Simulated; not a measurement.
**How far is this Ti3Si from the hull?**

Theory: DFT PBE, scalar-relativistic, plane waves, PAW. All cells share a 420 eV cutoff and Γ-centred k meshes spaced at most about 0.3 Å⁻¹ (about 0.25 or finer for metals, 2π included). No spin polarisation.

The zero of energy is the elements' standard structures at the same level; no fitted shifts are applied.

All energies are static (0 K, no zero-point motion).

The competitors are the elements and 6 reference phases of this chemical system (from databases or known types: Ti3Si, Ti5Si, Ti5Si3, Ti5Si4, TiSi, TiSi2), relaxed at the same level; other known phases may be missing.

The candidate was reached from: random cell.

```
Ti Si
1.0
     5.35585    0.00000    0.00000
    -2.67793    4.63831    0.00000
     0.00000    0.00000    2.73095
Ti Si
3 1
Direct
  0.50000 0.50000 0.00000
  0.50000 0.00000 0.00000
  0.00000 0.50000 0.00000
  0.00000 0.00000 0.00000
```

The lowest competing mixture at this composition:

```tsv
phase	space group	source	share of atoms	ΔE_f (eV/atom)
Ti	-	element	0.3333	-0.0055
Ti5Si3	P6_3/mcm (No. 193)	COD	0.6667	-0.775
```

The lowest database cell of Ti (-0.0055) lies slightly below the reference, hence the non-zero entry.

**Question.** What are the hull's energy here, the candidate's formation energy and its margin?

**Answer.** The hull lies at -0.519 eV/atom, the weighted sum of the last column. The candidate has 0.137 eV/atom, which is 0.66 eV/atom above it. The candidate matches no cell in the subsets of the Crystallography Open Database and the Materials Project at hand. The margin is far too high for a likely synthesis.
